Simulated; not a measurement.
VS:
```cif
data_S2V2
_chemical_formula_sum 'V2 S2'
_space_group_name_H-M_alt 'P 1'
_space_group_IT_number 1
_cell_length_a 3.11797
_cell_length_b 3.11797
_cell_length_c 6.06162
_cell_angle_alpha 90.000
_cell_angle_beta 90.000
_cell_angle_gamma 120.000
loop_
_space_group_symop_operation_xyz
  'x, y, z'
loop_
_atom_site_label
_atom_site_type_symbol
_atom_site_fract_x
_atom_site_fract_y
_atom_site_fract_z
_atom_site_occupancy
V1 V 0.00000 0.00000 0.00000 1
V2 V 0.00000 0.00000 0.50000 1
S1 S 0.66667 0.33333 0.25000 1
S2 S 0.33333 0.66667 0.75000 1
```

Relaxed with PBEsol.

Decompose the optical modes at the zone centre into irreducible representations, and say which are infrared and Raman allowed.

Point group 6/mmm: Γ_opt = A2u + B1g + B2u + E1u + E2g + E2u. Infrared: A2u, E1u. Raman: E2g.

Assign frequencies (DFPT, DFT-PBEsol with PAW potentials).

E2u 208, B2u 279, A2u 327, E2g 329, E1u 341, B1g 409 cm⁻¹.

Subscripts of B labels follow the axes of the standard setting.

Space group P6_3/mmc (NiAs type). The workflow started from a Materials Project entry (that database holds measured and hypothetical structures alike); the Crystallography Open Database files this formula in space group No. 194, but the cells were not matched. Whether it is the stable phase at ambient conditions was not checked. The PBEsol relaxation kept the symmetry of its start; its stability against distortions is not shown here. The run is not spin-polarised. As this level gives no gap, phonon frequencies hold no LO–TO term and depend on the k-mesh and smearing (Fermi–Dirac, 0.1 eV here).

Potentials: the later of the program's two PAW sets.
